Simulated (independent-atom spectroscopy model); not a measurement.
**Electron backscattering and penetration of Fe₂CoSe₄**

Material: Fe₂CoSe₄, density 7.036 g/cm³ (from a DFT-relaxed cell). Monte Carlo simulation with 6000 electron tracks, free-atom Dirac elastic cross sections and the Joy-Luo stopping power; no straggling, secondaries or channelling.

Input settings:

```yaml
task: "sem"
elements: ["Fe", "Co", "Se"]
counts: [2, 1, 4]
density: 7.036   # g/cm^3
beam_energy: [5, 20, 50]   # keV
tilt: 0   # deg
```

Beam tilt 0° from the normal.

| beam (keV) | backscatter coefficient | mean exit energy / beam energy | depth holding 99 % of tracks (nm) | median deposition depth (nm) | radius holding 90 % of exits (nm) |
| --- | --- | --- | --- | --- | --- |
| 5 | 0.30 | 0.69 | 140 | 44 | 76 |
| 20 | 0.32 | 0.69 | 1300 | 410 | 760 |
| 50 | 0.31 | 0.69 | 6100 | 2000 | 3600 |

Run: 2.6 s of CPU time on 1 thread of Intel(R) Xeon(R) Processor @ 2.60GHz (shared host), peak memory 0.87 GiB.
